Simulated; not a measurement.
Relaxed candidate structures of ZnAu:

**A**
```cif
data_Au4Zn4
_chemical_formula_sum 'Au4 Zn4'
_space_group_name_H-M_alt 'P 1'
_space_group_IT_number 1
_cell_length_a 4.73712
_cell_length_b 4.73711
_cell_length_c 7.78803
_cell_angle_alpha 90.000
_cell_angle_beta 90.000
_cell_angle_gamma 120.000
loop_
_space_group_symop_operation_xyz
  'x, y, z'
loop_
_atom_site_label
_atom_site_type_symbol
_atom_site_fract_x
_atom_site_fract_y
_atom_site_fract_z
_atom_site_occupancy
Au1 Au 0.00000 0.00000 0.50000 1
Au2 Au 0.33333 0.66667 0.00000 1
Au3 Au 0.66667 0.33333 0.00000 1
Au4 Au 0.00000 0.00000 0.00000 1
Zn1 Zn 0.33333 0.66667 0.33633 1
Zn2 Zn 0.66667 0.33333 0.33633 1
Zn3 Zn 0.66667 0.33333 0.66367 1
Zn4 Zn 0.33333 0.66667 0.66367 1
```

**B**
```xyz
6
Lattice="4.1521 -2.1684 0.0000 4.1521 2.1684 0.0000 -0.3850 0.0000 5.8458" Properties=species:S:1:pos:R:3 pbc="T T T"
Au    -0.1925     0.0000     2.9229
Au     6.3757     0.0000     5.1038
Au     1.5434     0.0000     0.7419
Zn     5.4101     0.0000     2.3843
Zn     2.5090     0.0000     3.4615
Zn     4.1521     0.0000     0.0000
```

**C**
```
CELL_PARAMETERS angstrom
      5.14562     0.00000     0.00000
      0.00000     4.53389     0.00000
      0.00000     0.00000     5.56405
ATOMIC_POSITIONS crystal
  Zn 0.58215 0.25000 0.37290
  Zn 0.41785 0.75000 0.62710
  Zn 0.91785 0.75000 0.87290
  Zn 0.08215 0.25000 0.12710
  Au 0.62198 0.25000 0.87404
  Au 0.37802 0.75000 0.12596
  Au 0.87802 0.75000 0.37404
  Au 0.12198 0.25000 0.62596
```

Q: Order them by energy per atom (lowest first) at the level PBE (plane waves to 420 eV, PAW, scalar-relativistic).

A: C (reference), B (+0.06 eV/atom), A (+0.28 eV/atom)

The lowest structure calculated, I4₁/amd, tI8, is not among these; it lies 0.01 eV/atom below the lowest of them. Each run could gain symmetry but not lose that of its start, so entries can be saddle points. All of these are generated cells (placed on structure types, drawn at random, substituted or restacked) that were not matched to a known phase here. Static energies at zero pressure. Each cell has its own k-point mesh; energy differences are given only to the digits this allows. No spin polarisation in the result.
